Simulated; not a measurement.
V$_{3}$Ge:
```cif
data_Ge2V6
_chemical_formula_sum 'V6 Ge2'
_space_group_name_H-M_alt 'P 1'
_space_group_IT_number 1
_cell_length_a 4.73531
_cell_length_b 4.73531
_cell_length_c 4.73531
_cell_angle_alpha 90.000
_cell_angle_beta 90.000
_cell_angle_gamma 90.000
loop_
_space_group_symop_operation_xyz
  'x, y, z'
loop_
_atom_site_label
_atom_site_type_symbol
_atom_site_fract_x
_atom_site_fract_y
_atom_site_fract_z
_atom_site_occupancy
V1 V 0.50000 0.25000 0.00000 1
V2 V 0.50000 0.75000 0.00000 1
V3 V 0.25000 0.00000 0.50000 1
V4 V 0.75000 0.00000 0.50000 1
V5 V 0.00000 0.50000 0.25000 1
V6 V 0.00000 0.50000 0.75000 1
Ge1 Ge 0.50000 0.50000 0.50000 1
Ge2 Ge 0.00000 0.00000 0.00000 1
```
The run started spin-polarised and ended ferromagnetic.

Relaxed with r²SCAN.

Q: Tabulate the valence density and the electron localisation function along the shortest V–Ge contact (2.65 Å), r²SCAN (plane waves, PAW).

A: 

| distance from V (Å) | density (e/Å³) | ELF |
|---|---|---|
| 0.26 | 12.65 | 0.74 |
| 0.40 | 8.76 | 0.76 |
| 0.53 | 5.09 | 0.71 |
| 0.66 | 2.46 | 0.55 |
| 0.79 | 1.03 | 0.28 |
| 0.93 | 0.47 | 0.11 |
| 1.06 | 0.31 | 0.08 |
| 1.19 | 0.28 | 0.17 |
| 1.32 | 0.29 | 0.34 |
| 1.46 | 0.34 | 0.46 |
| 1.59 | 0.41 | 0.46 |
| 1.72 | 0.52 | 0.41 |
| 1.85 | 0.78 | 0.36 |
| 1.99 | 1.45 | 0.26 |
| 2.12 | 3.58 | 0.13 |
| 2.25 | 10.23 | 0.04 |
| 2.38 | 25.41 | 0.01 |

The density is the valence pseudo-density with augmentation charge, so density and ELF within about 1 Å of a nucleus are not all-electron values.

Space group Pm-3n (A15 (Cr3Si type)). The workflow started from a Materials Project entry (that database holds measured and hypothetical structures alike); the Crystallography Open Database files this formula in space group No. 223, but the cells were not matched. Whether it is the stable phase at ambient conditions was not checked. The r²SCAN relaxation kept the symmetry of its start; whether a distortion lowers the energy is not shown. Spin order of the final state: ferromagnetic, the only order run, not a proven ground state. Other orbital occupations within this spin state were not tried.

Potentials: the later of the program's two PAW sets.
